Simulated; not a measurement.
A plane-wave run on Na$_{3}$Fe$_{2}$SbO$_{6}$

Input file of the program:

```yaml
crystal:
  lattice:
    - [5.229593, 0.0, 0.0]
    - [-2.64844, 4.762636, 0.0]
    - [0.0, 0.0, 18.194175]
  atoms:
    - { symbol: Sb, position: [0.23965, 0.219717, 0.191566] }
    - { symbol: Fe, position: [0.889172, 0.564695, 0.198009] }
    - { symbol: Fe, position: [0.567266, 0.913513, 0.185327] }
    - { symbol: Na, position: [0.525332, 0.546212, 0.043708] }
    - { symbol: Na, position: [0.874561, 0.210796, 0.044739] }
    - { symbol: Na, position: [0.210834, 0.860121, 0.043864] }
    - { symbol: O, position: [0.906195, 0.220554, 0.258922] }
    - { symbol: O, position: [0.178177, 0.546202, 0.133301] }
    - { symbol: O, position: [0.510385, 0.209403, 0.131676] }
    - { symbol: O, position: [0.232418, 0.91085, 0.256215] }
    - { symbol: O, position: [0.933241, 0.933, 0.139492] }
    - { symbol: O, position: [0.501385, 0.524168, 0.259008] }
kpoints:
  mp_grid: { grid: [4, 4, 1], shift: [0.5, 0.5, 0.0] }
magnetization:
  spin_polarized: false
scf:
  occupations: { method: fermi_dirac }
  lower_state_search: "off"
  max_iter: 200
hamiltonian:
  pseudopotentials: { kind: paw }
  xc: r2scan
basis:
  ecutwfc: 500
  fft_grid_basis: typed
output:
  forces: true
  stress: true
  eigenvalues: true
  populations: true
  elf: true
  write_potential: true
  volumetric_format: npy
  dos:
    e_range: [-12, 8]
    de: 0.05
    projected: { site_lists: { Fe: [Fe], Na: [Na], O: [O], Sb: [Sb] } }
    method: { smearing: { sigma: 0.1, scheme: gaussian } }
checkpoint:
  read: saved_state
```

The saved state is an earlier solution for the same cell, perhaps on another mesh. 

Output (shortened):

```
SCF iter   1: F=-23340.9130 eV  Δρ=2.55e-3  dr2=1.04e-2  dr2_τ=8.40e-3
SCF iter   2: F=-23340.9212 eV  Δρ=6.19e-4  dr2=2.30e-3  dr2_τ=1.74e-4
SCF iter   3: F=-23340.9223 eV  Δρ=3.48e-4  dr2=7.33e-4  dr2_τ=1.64e-5  defer=5
SCF iter   4: F=-23340.9228 eV  Δρ=3.19e-4  dr2=2.16e-4  dr2_τ=8.15e-6  defer=5
SCF iter   5: F=-23340.9229 eV  Δρ=9.72e-5  dr2=3.53e-5  dr2_τ=1.95e-6  defer=7
SCF iter   6: F=-23340.9230 eV  Δρ=2.93e-5  dr2=5.73e-6  dr2_τ=2.72e-7  defer=7
SCF iter   7: F=-23340.9230 eV  Δρ=1.79e-5  dr2=9.73e-7  dr2_τ=5.38e-8  defer=7
SCF iter   8: F=-23340.9230 eV  Δρ=5.56e-6  dr2=8.39e-8  dr2_τ=5.10e-9
Free energy (F): -23340.9230 eV
Harris-Foulkes:  -23340.9230 eV  (|F-HF|=9.02e-7)
Internal energy: -23340.5915 eV  (E = F + TS)
E sigma→0 (E₀):  -23340.7573 eV
Entropy (-TS):   -0.3315 eV (-27.626 meV/atom)
Fermi energy:    -1.0612 eV
--- Per-component energies (eV) ---
  E_band       = -2622.0195
  E_kinetic    = 2306.4150
  E_local      = -84453.9930  (includes V_loc(G=0)·N_el)
  E_nonlocal   = 1457.9938
  E_hartree    = 40371.8253
  E_xc         = -894.8289
  E_vxc        = -1224.3941  (∫ρ·V_xc dr)
  E_paw        = -9127.8305  (= ΣΔE_a)
  E_vpaw       = -1537.5047  (= ΣTr[D̂ρ^β])
  E_aug_tail   = 0.0064  (compensation charges beyond the density's cutoff)
  E_vtau       = 85.7798  (kinetic-family band-sum trace: ∫τ·v_τ [+ j·A + Jᵃ·Aᵃ] dr)
  E_ewald      = 27000.1637
  E_core_change = -0.3434  (= ΣΔE_core)
  E_smearing   = -0.3315  (= −TS)
--- Forces (eV/Å), atoms counted from 1 ---
  atom   1  Sb    -4.5817     2.4933     9.6868
  atom   2  Fe     0.6900     0.2750     2.4251
  atom   3  Fe    -0.3521    -0.9977     4.1677
  atom   4  Na     0.2632     0.0893     0.4555
  atom   5  Na    -0.1985     0.0284     0.4857
  atom   6  Na    -0.2622     0.0914     0.4085
  atom   7  O     -1.3279     0.1436    -4.2577
  atom   8  O      1.0799     0.1759    -0.4580
  atom   9  O      4.7165     0.7222    -3.4642
  atom  10  O      0.4738    -1.0808    -3.3674
  atom  11  O     -2.3844    -3.2800    -2.7680
  atom  12  O      1.8834     1.3394    -3.3136
--- Stress (GPa, compression-positive) ---
       -0.4243       0.8942      -0.7553
        0.8941      -3.3889       0.8013
       -0.7553       0.8013      -3.6770
  P = ⅓ Tr σ = -2.4967 GPa (-24.967 kbar)
--- Löwdin populations: 12 sites ---
  site symbol       q [e]
     0     Sb     12.7614
     1     Fe     14.9457
     2     Fe     15.0171
     3     Na      8.5074
     4     Na      8.4877
     5     Na      8.4874
     6      O      6.6798
     7      O      7.0001
     8      O      7.0169
     9      O      6.7009
    10      O      6.9950
    11      O      6.7337
  spilling = 0.0061 (of n_electrons = 110.0000)
```

Origin: a slab in vacuum, so it need not be a known compound. Caveats: the exchange-correlation potential is rough where the density is thin; no spin polarisation, so a magnetic state may lie lower; the k mesh is coarse if the cell is a metal; atoms or cell far from equilibrium; stress is the mean over slab and vacuum.

The run behind this (12 atoms in its input) took 68 s of wall time on 2 threads (processor not recorded). The program was a development build.
